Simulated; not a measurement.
ScRu:
```cif
data_RuSc
_chemical_formula_sum 'Sc1 Ru1'
_space_group_name_H-M_alt 'Pm-3m'
_space_group_IT_number 221
_space_group_name_Hall '-P 4 2 3'
_cell_length_a 3.16667
_cell_length_b 3.16667
_cell_length_c 3.16667
_cell_angle_alpha 90.000
_cell_angle_beta 90.000
_cell_angle_gamma 90.000
loop_
_atom_site_label
_atom_site_type_symbol
_atom_site_symmetry_multiplicity
_atom_site_Wyckoff_symbol
_atom_site_fract_x
_atom_site_fract_y
_atom_site_fract_z
_atom_site_occupancy
Sc1 Sc 1 b 0.50000 0.50000 0.50000 1
Ru1 Ru 1 a 0.00000 0.00000 0.00000 1
```

Relaxed with PBEsol.

Problem. Which orbitals make up the states near the Fermi level in plane-wave PAW PBEsol?

Solution. Within 0.5 eV of the Fermi level: Ru 4d 58 %, Sc 3d 25 %, Sc 4s 8 %. Projections are on Löwdin-orthogonalised atomic valence shells; empty p or d shells of many metals are not among them.

Problem. Tabulate the density of states.

Solution. States/eV per cell of 2 atoms, in 0.25 eV bins, energy from the Fermi level.

```
E (eV)  total  Ru 4d  Sc 3d  Ru 5s
------  -----  -----  -----  -----
-6.00    0.00   0.00   0.00   0.00
-5.75    0.05   0.00   0.00   0.02
-5.50    0.09   0.00   0.00   0.04
-5.25    0.12   0.00   0.00   0.05
-5.00    0.16   0.00   0.00   0.07
-4.75    0.19   0.00   0.00   0.08
-4.50    0.23   0.01   0.00   0.10
-4.25    0.28   0.02   0.01   0.12
-4.00    0.35   0.04   0.02   0.14
-3.75    0.47   0.07   0.03   0.18
-3.50    1.40   0.61   0.26   0.29
-3.25    2.47   1.31   0.49   0.38
-3.00    2.73   1.65   0.52   0.31
-2.75    3.30   2.27   0.62   0.13
-2.50    2.94   2.12   0.53   0.07
-2.25    2.03   1.37   0.45   0.07
-2.00    3.33   2.51   0.54   0.08
-1.75    3.69   2.93   0.63   0.05
-1.50    3.42   2.64   0.64   0.07
-1.25    3.04   2.37   0.54   0.06
-1.00    3.28   2.55   0.51   0.12
-0.75    4.10   3.19   0.57   0.15
-0.50    2.82   2.02   0.49   0.11
-0.25    2.37   1.61   0.44   0.10
0.00     2.00   1.22   0.47   0.07
0.25     1.12   0.36   0.45   0.06
0.50     0.80   0.21   0.33   0.04
0.75     0.50   0.15   0.17   0.03
1.00     0.34   0.10   0.11   0.02
1.25     0.34   0.09   0.15   0.02
1.50     0.58   0.25   0.24   0.01
1.75     0.91   0.41   0.41   0.03
2.00     2.03   0.90   0.86   0.14
2.25     2.47   0.88   1.25   0.13
2.50     2.77   0.77   1.69   0.07
2.75     3.36   0.75   2.34   0.06
3.00     3.68   0.71   2.60   0.10
3.25     3.98   0.73   2.83   0.18
3.50     2.78   0.38   2.16   0.11
3.75     1.89   0.22   1.57   0.03
4.00     1.34   0.16   1.09   0.03
4.25     1.11   0.14   0.89   0.03
4.50     1.43   0.16   1.17   0.03
4.75     2.33   0.29   1.93   0.03
```

The workflow started from an entry of the Crystallography Open Database (COD). Whether it is the stable phase at ambient conditions was not checked. The cell was relaxed with PBEsol under the symmetry of its start; of distortions, only those at the zone centre were tested. The run is not spin-polarised. Spin–orbit coupling is left out wherever it is not named.

Potentials: the later of the program's two PAW sets.
